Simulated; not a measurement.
Starting cell, CsSnBr3 (cubic perovskite):

```
CsSnBr3
1.0
    5.89642     0.00000     0.00000
    0.00000     5.89642     0.00000
    0.00000     0.00000     5.89642
Cs Sn Br
1 1 3
Cartesian
  0.00000   0.00000   0.00000
  2.94821   2.94821   2.94821
  0.00000   2.94821   2.94821
  2.94821   2.94821   0.00000
  2.94821   0.00000   2.94821
```

Scan: atom 2 (Sn, nearest neighbour Br at 2.948 Å; its periodic images, 5.9 Å or more away, move with it) is displaced along Cartesian x, direction (1.000, 0.000, 0.000) in Cartesian axes, by s. The other atoms stay.

Method: PBE (plane waves to 420 eV, PAW, scalar-relativistic). k mesh 5×5×5 (Γ-centred), Fermi-Dirac smearing 0.05 eV. This mesh misses the R point, where the band edges lie, so the small ΔE may shift on a denser one. The energy includes the smearing's −TS. CsSnBr3 was placed on the cubic-perovskite prototype, the phase it takes around and above room temperature; the calculation is static. CsSnBr3 was relaxed with its symmetry unable to fall. ΔE is measured from the undisplaced structure.

| s (Å) | ΔE (meV/cell) |
|---|---|
| -0.590 | 643 |
| -0.472 | 292 |
| -0.354 | 112 |
| -0.236 | withheld |
| -0.118 | 5 |
| 0.000 | 0 |
| 0.118 | 5 |
| 0.236 | withheld |
| 0.354 | 112 |
| 0.472 | 292 |
| 0.590 | 643 |

Problem. Fit an even polynomial form (powers 2, 4) to the given rows and predict ΔE at s = -0.236.

Solution. Least squares on the 9 given rows: ΔE = (356.3)·s² + (4283)·s⁴, in meV/cell with s in Å; root-mean-square residual 0.4 meV/cell. At -0.236 the fit gives 33 meV/cell; the calculation gives 32 meV/cell, so the interpolation is off by 1 (+3.1 %). The quadratic term alone would give 20 meV/cell.

(A displaced cell: forces are minus the slopes of the energy, force constants its curvatures, and phonons follow from these.)
